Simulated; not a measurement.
SrClF in space group P4/nmm (No. 129; Sr on 2c, Cl on 2c, F on 2a) under volume change, PBEsol in a plane-wave PAW code, shape and atoms relaxed at each volume.

| V (Å³/atom) | E − E(relaxed) (meV/atom) | P (GPa) | gap on the k-mesh (eV) |
|---|---|---|---|
| 17.498 | 31.7 | 6.44 | 5.51 |
| 18.075 | 13.2 | 3.91 | 5.60 |
| 18.652 | 3.1 | 1.78 | 5.66 |
| 19.229 | 0.0 | -0.01 | 5.73 |
| 19.806 | 2.8 | -1.49 | 5.78 |
| 20.383 | 10.4 | -2.72 | 5.76 |
| 20.960 | 21.9 | -3.67 | 5.58 |

**Question.** What does a third-order Birch–Murnaghan fit give for V₀, B₀ and B′?

**Answer.** V₀ = 19.23 Å³/atom, B₀ = 53.6 GPa, B′ = 5.2.

The first step of the workflow began from a Materials Project structure, measured or hypothetical; the Crystallography Open Database files this formula in space group No. 129, but the cells were not matched. Whether it is the stable phase at ambient conditions was not checked. Symmetry was held in the PBEsol relaxation; whether a distortion lowers the energy is not shown. Scalar-relativistic: spin–orbit coupling is off unless named, which matters more the heavier the elements.

Potentials: the later of the program's two PAW sets.
